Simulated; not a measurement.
Ca(MgBi)2 (space group P-3m1)

```
CELL_PARAMETERS angstrom
      4.73465     0.00000     0.00000
     -2.36733     4.10033     0.00000
      0.00000     0.00000     7.59767
ATOMIC_POSITIONS crystal
  Ca 0.00000 0.00000 0.00000
  Mg 0.66667 0.33333 0.37108
  Mg 0.33333 0.66667 0.62892
  Bi 0.33333 0.66667 0.23711
  Bi 0.66667 0.33333 0.76289
```

In each cell atom 1 (Ca, nearest neighbour Bi at 3.274 Å; its periodic images, 4.7 Å or more away, move with it) moves by s·(0.723, -0.417, 0.550) (towards the nearest neighbour), the rest being held.

Calculation: PBEsol (plane waves to 420 eV, PAW, scalar-relativistic). k mesh 9×9×5 (Γ-centred), Fermi-Dirac smearing 0.05 eV. E stands for the smeared free energy. Left out: 2 of 11 points, with atoms too close for the PAW data. Ca(MgBi)2 was relaxed with its symmetry unable to fall. Spin-orbit coupling is left out, though Bi is heavy. The zero of ΔE is the undisplaced structure.

```csv
s (Å),ΔE (meV/cell)
-0.784,1491
-0.588,withheld
-0.392,253
-0.196,57
0.000,0
0.196,57
0.392,253
0.588,withheld
0.784,1491
```

**Question.** Fit an even polynomial form (powers 2, 4) to the given rows and predict ΔE at s = 0.588.

**Answer.** Least squares on the 7 given rows: ΔE = (1390)·s² + (1685)·s⁴, in meV/cell with s in Å; root-mean-square residual 0.6 meV/cell. At 0.588 the fit gives 682 meV/cell; the calculation gives 675 meV/cell, so the interpolation is off by 7 (+1.0 %). The quadratic term alone would give 481 meV/cell.

(A displaced cell: forces are minus the slopes of the energy, force constants its curvatures, and phonons follow from these.)
